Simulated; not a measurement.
Input:

Input:
```yaml
crystal:
  lattice:
    - [2.865708348, 0.0, 0.0]
    - [0.0, 2.865708348, 0.0]
    - [0.0, 0.0, 2.865708348]
  atoms:
    - { symbol: Cr, position: [0.0, 0.0, 0.0], spin: 1.14 }
    - { symbol: Cr, position: [0.5, 0.5, 0.5], spin: -1.14 }
kpoints:
  mp_grid: { grid: [14, 14, 14] }
  band_path:
    path:
      - [[0.0, 0.0, 0.0], [0.0, 0.5, 0.0], [0.5, 0.5, 0.0], [0.0, 0.0, 0.0], [0.5, 0.5, 0.5], [0.0, 0.5, 0.0]]  # Γ-X-M-Γ-R-X
      - [[0.5, 0.5, 0.5], [0.5, 0.5, 0.0]]  # R-M
    npoints: 18
basis: { xc_grid: 2 }
hamiltonian:
  xc: pbe
  pseudopotentials: { kind: paw }
magnetization: { spin_polarized: true }
scf:
  n_extra_bands: 10
  convergence: { dr2_threshold: 0.0000000001 }
  occupations: { method: gaussian, width: 0.1 }
checkpoint: { write: metal.run }
output:
  forces: true
  stress: true
  eigenvalues: true
  cutoff_correction: 700 eV
  dos:
    e_range: [-15.0, 12.0]
    de: 0.05
    nscf_kmesh: { grid: [22, 22, 22] }
    projected: { site_lists: { cell: [Cr] } }
```

Output (shortened):

```
Pseudopotential: Cr, paw, valence charge 14
Functional definition: PBE
Crystal: 2 atoms, lattice volume = 23.534 Å³
Basis set: ecut = 420 eV, 461 PW (Γ), exchange–correlation on 40×40×40 points (8 copies of the dense FFT grid, shifted against one another)
Bands: 24, of which v1, the nominal top of the filled ones, is band 14 counted from 1 (13 counted from 0)
Symmetry: 48 space group operations
Space group: Pm-3m (ITA 221), of the structure as read, at distance tolerance 2.9e-5 Å
k-points: 120 of 2744
Starting moments: Σ|m| = 2.28 μB on 2 of 2 sites
Starting magnetic order: antiferromagnet; a translation exchanges its spin sublattices: spin-degenerate at every k-point
spin-down is spin-up translated by (0.5, 0.5, 0.5) …
SCF iter   1: F=—  HF=-6760.666044 eV  |F-HF|=—  |Δ(HF+E_count)|=         —  Δρ=1.43e-1 (↑1.43e-1 ↓1.43e-1)  dr2=1.16e1  dr2_m=1.18e0  M=0.000 μB ∫|m|=0.378 μB  β_m=0.30  ethr=3.10e-3  ⟨swp⟩=4.7  Hψ=10015  notcnv=0  defer=19
Mixer restart at iter 1: flushing history
preconditioner: auto → none
SCF iter   2: F=—  HF=-6756.820169 eV  |F-HF|=—  |Δ(HF+E_count)|=    3.85e0  Δρ=7.82e-2 (↑7.82e-2 ↓7.82e-2)  dr2=3.56e0  dr2_m=3.80e-1  M=0.000 μB ∫|m|=0.569 μB  β_m=0.46  ethr=3.10e-3  ⟨swp⟩=2.0  Hψ=6021  notcnv=0  defer=464
SCF iter   3: F=—  HF=-6755.469483 eV  |F-HF|=—  |Δ(HF+E_count)|=    1.35e0  Δρ=2.45e-2 (↑2.45e-2 ↓2.45e-2)  dr2=5.35e-2  dr2_m=8.79e-2  M=0.000 μB ∫|m|=1.263 μB  β_m=0.59  ethr=3.10e-3  ⟨swp⟩=2.4  Hψ=5267  notcnv=0  defer=472
SCF iter   4: F=—  HF=-6755.499086 eV  |F-HF|=—  |Δ(HF+E_count)|=   2.96e-2  Δρ=2.36e-2 (↑2.36e-2 ↓2.36e-2)  dr2=3.34e-2  dr2_m=1.04e-1  M=0.000 μB ∫|m|=1.633 μB  β_m=0.79  ethr=1.91e-4  ⟨swp⟩=3.0  Hψ=6140  notcnv=0  defer=495
SCF iter   5: F=—  HF=-6755.503106 eV  |F-HF|=—  |Δ(HF+E_count)|=   4.02e-3  Δρ=1.07e-2 (↑1.07e-2 ↓1.07e-2)  dr2=1.80e-3  dr2_m=2.40e-2  M=0.000 μB ∫|m|=1.925 μB  β_m=0.90  ethr=1.19e-4  ⟨swp⟩=2.1  Hψ=4682  notcnv=0  defer=495
SCF iter   6: F=—  HF=-6755.500862 eV  |F-HF|=—  |Δ(HF+E_count)|=   2.24e-3  Δρ=1.59e-3 (↑1.59e-3 ↓1.59e-3)  dr2=1.10e-3  dr2_m=1.94e-4  M=0.000 μB ∫|m|=2.084 μB  β_m=0.95  ethr=6.43e-6  ⟨swp⟩=2.0  Hψ=5331  notcnv=0  defer=496
SCF iter   7: F=—  HF=-6755.500811 eV  |F-HF|=—  |Δ(HF+E_count)|=   5.08e-5  Δρ=1.05e-3 (↑1.05e-3 ↓1.05e-3)  dr2=2.56e-5  dr2_m=2.27e-4  M=0.000 μB ∫|m|=2.141 μB  β_m=0.97  ethr=3.94e-6  ⟨swp⟩=2.1  Hψ=3559  notcnv=0  defer=496
SCF iter   8: F=—  HF=-6755.500776 eV  |F-HF|=—  |Δ(HF+E_count)|=   3.54e-5  Δρ=9.04e-5 (↑9.04e-5 ↓9.04e-5)  dr2=3.56e-7  dr2_m=1.61e-6  M=0.000 μB ∫|m|=2.160 μB  β_m=0.98  ethr=9.16e-8  ⟨swp⟩=2.0  Hψ=3939  notcnv=0  defer=496
SCF iter  11: F=-6755.500765 eV  HF=-6755.500765 eV  |F-HF|=2.73e-12  |Δ(HF+E_count)|=  3.55e-11  Δρ=1.85e-7 (↑1.85e-7 ↓1.85e-7)  dr2=6.15e-12  dr2_m=5.53e-12  M=0.000 μB ∫|m|=2.156 μB  ethr=1.00e-12  ⟨swp⟩=5.6  Hψ=12217  notcnv=0
SCF 1 converged in 11 iterations: F = -6755.500765 eV  dr2 = 6.15e-12
NSCF: frozen V_eff on 110 k-points
spin-down is spin-up translated by (0.5, 0.5, 0.5) …
NSCF: frozen V_eff on 364 k-points
spin-down is spin-up translated by (0.5, 0.5, 0.5) …
SCF converged after 11 iterations
Magnetization: 0.0000 μB (14.0000 up, 14.0000 down)
Absolute magnetization: 2.1562 μB (∫|ρ↑−ρ↓|, with the PAW one-centre terms)
Spin contamination: 0.4475 ħ² per cell (⟨S²⟩ above its minimum at these occupations)
Per-site moments (μB) at R_I (Å): [(1.0057614067652851, 1.023732694547119), (-1.0057614067652851, 1.023732694547119)]
Free energy (F): -6755.500765 eV
Harris-Foulkes:  -6755.500765 eV  (|F-HF|=2.73e-12)
Internal energy: -6755.498044 eV  (E = F + TS)
E sigma→0 (E₀):  -6755.499404 eV
Entropy (-TS):   -0.002721 eV (-1.360 meV/atom)
Estimated correction to a cutoff of 700 eV: -0.006605 eV
Fermi energy:    18.990341 eV
--- Per-component energies (eV) ---
  E_band       = -298.351275
  E_kinetic    = 686.317297
  E_local      = -2384.015894  (includes V_loc(G=0)·N_el)
  E_nonlocal   = 157.459761
  E_hartree    = 1039.144033
  E_xc         = -280.261289
  E_vxc        = -357.571404  (∫ρ·V_xc dr)
  E_paw        = -2389.995767  (= ΣΔE_a)
  E_vpaw       = -478.829626  (= ΣTr[D̂ρ^β])
  E_aug_tail   = 0.000686  (compensation charges beyond the density's cutoff)
  E_ewald      = -3584.146872
  E_smearing   = -0.002721  (= −TS)
  E_closure    =  0.000000  (closes the sum)
  Σ components = -6755.500765   (vs F -6755.500765, Δ=0.00e0)
  [band-id]    e_kinetic+e_local+e_nonlocal+2·e_hartree+e_vxc+e_vpaw+e_augmentation_tail = -298.351113   (vs E_band -298.351275, Δ=1.62e-4)
--- Forces (eV/Å), atoms counted from 1 ---
  atom   1  Cr     0.00000000     0.00000000     0.00000000
  atom   2  Cr     0.00000000     0.00000000     0.00000000
  max |Σ_I F_I| component: 0.0 eV/Å
--- Stress (GPa, compression-positive) ---
        0.017473       0.000000       0.000000
        0.000000       0.017473       0.000000
        0.000000       0.000000       0.017473
  P = ⅓ Tr σ = 0.0175 GPa (0.175 kbar)
--- Band table (eV; the first three rows and the last of 240) ---
  k-point 0 ↑: bands = ["-53.1534", "-52.0224", "-24.4780", "-24.4780", "-24.4780", "-23.2532", "-23.2532", "-23.2532", "11.2031", "14.8323", "14.8323", "18.1320", "18.1320", "18.1320", "20.2638", "20.2638", "21.6209", "21.6209", "21.6209", "29.4467", …
  k-point 1 ↑: bands = ["-53.1515", "-52.0229", "-24.4821", "-24.4738", "-24.4738", "-23.2653", "-23.2565", "-23.2565", "11.3138", "14.8892", "14.8943", "18.1243", "18.1243", "18.1673", "20.1864", "20.2933", "21.4758", "21.4758", "21.5772", "28.8995", …
  k-point 2 ↑: bands = ["-53.1463", "-52.0242", "-24.4938", "-24.4622", "-24.4622", "-23.2990", "-23.2656", "-23.2656", "11.6392", "15.0581", "15.0664", "18.1064", "18.1064", "18.2714", "19.9597", "20.3780", "21.0979", "21.0979", "21.4497", "27.6230", …
  k-point 119 ↓: bands = ["-53.0847", "-52.0012", "-24.5282", "-24.5282", "-24.5282", "-23.4671", "-23.4671", "-23.4671", "16.4462", "16.4462", "16.4462", "17.1161", "17.1161", "17.1161", "20.2047", "20.2047", "21.0718", "21.0718", "29.0415", "29.0415", …
```

Cost: around 23 core-seconds (rough) on shared cores.

Space group Im-3m (bcc (W type)). Symmetry was held in the PBE relaxation, as lowered by the spin order. Magnetic state: antiferromagnetic, chosen from 3 collinear starts compared on coarse meshes (ties went to the first, and starts can fall back to one state), not a proven ground state. Textbook magnetic order: a spin-density-wave antiferromagnet. Point labels and valley counts follow the cell and symmetry of the run, lower than the named group.

Potentials: the later of the program's two PAW sets.

The program is a plane-wave DFT code.
